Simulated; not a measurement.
An insulator between metal lines should have a low permittivity, for speed and power, yet be stiff enough to survive polishing and packaging.

The reference row is SiO2 (P3₂21, hP9), α-quartz; the P3₁21 row is its mirror image, so every figure here is the same for both. Parallel walls 10 nm apart; fringing fields ignored.

Methods, by column: ε₀, ε∞: r²SCAN, linear response, mean over directions (which differ by under 30 %); Young's modulus: r²SCAN, elastic tensor, Hill average; density: r²SCAN, relaxed cell; gap: r²SCAN.

Spin–orbit coupling is left out unless named; in separate runs it moves the gap by KBr −0.16 eV (r²SCAN); it moves the gap of RbCl by under 0.05 eV.

Definitions used: C/A = 8.854 ε₀/spacing in nm, in fF/μm²; delay and switching energy scale with C; ionic share = (ε₀ − ε∞)/ε₀.

| crystal | ε₀ (static) | ε∞ | Young's modulus (GPa) | density (g/cm³) | E_g (eV) | capacitance (fF/μm²) | RC delay (relative) | ionic share (%) |
|---|---|---|---|---|---|---|---|---|
| NaF (rock salt) | 4.66 | 1.82 | 87.3 | 2.88 | 7.28 | 4.126 | 1.04 | 61 |
| KBr (rock salt) | 4.81 | 2.44 | 22.0 | 2.74 | 5.07 | 4.259 | 1.08 | 49 |
| SiO2 (P3₁21, hP9) | 4.47 | 2.38 | 95.7 | 2.64 | 6.60 | 3.958 | 1.00 | 47 |
| MgF2 (rutile) | 5.11 | 1.95 | 140 | 3.18 | 8.07 | ___ | ___ | ___ |
| SiO2 (P3₂21, hP9), reference | 4.47 | 2.38 | 95.7 | 2.64 | 6.60 | 3.958 | 1.00 | 47 |
| RbCl (rock salt) | 4.83 | 2.24 | 21.4 | 2.78 | 5.55 | ___ | ___ | ___ |
| KCl (rock salt) | 4.73 | 2.25 | 26.5 | 1.99 | 5.83 | 4.188 | 1.06 | 52 |

Some entries are withheld; supply them.


- RbCl: C/A = 8.854 × 4.83/10 = 4.276 fF/μm²; relative RC delay: 4.276/3.958 = 1.08; ionic share: 100 × (4.83 − 2.24)/4.83 = 54 %.
- MgF2: C/A = 8.854 × 5.11/10 = 4.524 fF/μm²; relative RC delay: 4.524/3.958 = 1.14; ionic share: 100 × (5.11 − 1.95)/5.11 = 62 %.

By relative RC delay (lowest first): SiO2 (P3₁21, hP9) (1.00 ± 0.080) ≈ SiO2 (P3₂21, hP9) (1.00 ± 0.080) ≈ NaF (1.04 ± 0.083) ≈ KCl (1.06 ± 0.085) ≈ KBr (1.08 ± 0.086) ≈ RbCl (1.08 ± 0.086) ≈ MgF2 (1.14 ± 0.091). The ± follows from allowances picked for this note (ε₀ 8 %), carried to first order and added in quadrature, each row's own inputs moving alone; ≈ joins neighbours closer than their two ± added in quadrature. On this figure 0 of 6 candidates do clearly better than the reference.

Moisture uptake, copper diffusion and film growth decide in practice and are not computed. Semilocal gaps as a rule run well under measured ones, by shares that differ from crystal to crystal. Crystals of Pb, Bi, Tl or Hg, those whose gap spin–orbit coupling moves by over 0.3 eV, and those of Te, I or Sb with no such test at hand were not drawn. Where several phases of a formula are at hand, those over 0.1 eV/atom above the lowest were not drawn (by r²SCAN where it compared them, else by the largest value; a layered or molecular lowest phase counts only with a dispersion term); other phases could lie lower still. The rows are a sample of insulators with ε₀ under 5.5, picked without regard to agreement with measurement. Limits of the draw: gap over 3 eV, ε₀ under 5.5; for ε, a gap over 0.5 eV at its level, values under 300, no layered crystals; for moduli and speeds, an anisotropy index under 2.5, no layered crystals; no unfamiliar magnets, and cubic perovskites only if shown or known to be stable. As a rule kept out of such tables: 4f compounds, open-shell compounds run without a Hubbard term, cells found unstable in the tests at hand, cells close to a higher symmetry, and runs set to a pressure or over 12 % in volume from the crystal's fullest run.
